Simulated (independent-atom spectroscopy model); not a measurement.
Calculated thin-foil intensities (RBEB ionisation, xraylib yields and rates) for an ideal detector. Only a fixed set of main lines is modelled (Kα, Kβ; from Sc Lℓ, Lη, Lα, Lβ1-4,6,15, Lγ1-3; from Gd Mα and Mβ, which are rough), and Siegbahn partners within 80 eV are merged at their weighted mean. Lines under 0.5 % are left out. Conditions: 100 keV beam, spectrum up to 20 keV.

Q: Every element of the compound shows at least one peak. Which elements are present, and in what ratio?

```csv
energy (keV),relative intensity
1.254,100.0
1.487,17.6
3.045,0.75
3.443,20.0
3.663,8.5
3.734,3.5
3.905,2.4
4.132,1.0
4.376,0.69
```

In this model the signal per atom, relative to the largest, is 0.831 for the peak at 1.254, 0.878 for the peak at 1.487, 1.00 for the peak at 3.443.

A: Mg₆AlSn. Assignments: 1.254 Mg Kα1,2, 1.487 Al Kα1,2, 3.045 Sn Lℓ, 3.443 Sn Lα1,2, 3.663 Sn Lβ1, 3.734 Sn Lβ3,4, 3.905 Sn Lβ2,15, 4.132 Sn Lγ1, 4.376 Sn Lγ2,3. Intensity over signal per atom gives Mg 100.0/0.831 ≈ 120, Al 17.6/0.878 ≈ 20, Sn 20.0/1.00 ≈ 20, in the ratio 6 : 1 : 1.
